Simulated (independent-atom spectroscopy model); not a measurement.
Simulated for a thin specimen: atoms × partial cross section (first Born approximation, Dirac-Hartree-Slater continuum), single scattering, no white lines or giant resonances. Listed are K, p, d and f edges from 35 to 3200 eV; where a pair is split by more than 0.35 of the window only the lower edge is given, and overlap of windows is ignored. Conditions: 100 keV beam, collection semi-angle 50 mrad, window 200 eV.

Question: Every element of the compound shows at least one peak. Which elements are present, and in what ratio?

```csv
edge (eV),relative intensity
162,100.0
532,17.4
1071,2.1
2472,0.14
```

In this model the signal per atom, relative to the largest, is 1.00 for the peak at 162, 0.0435 for the peak at 532, 0.0106 for the peak at 1071.

Answer: Na₂SO₄. Assignments: 162 S L2,3, 532 O K, 1071 Na K, 2472 S K. Intensity over signal per atom gives S 100.0/1.00 ≈ 100, O 17.4/0.0435 ≈ 400, Na 2.1/0.0106 ≈ 200, in the ratio 1 : 4 : 2.
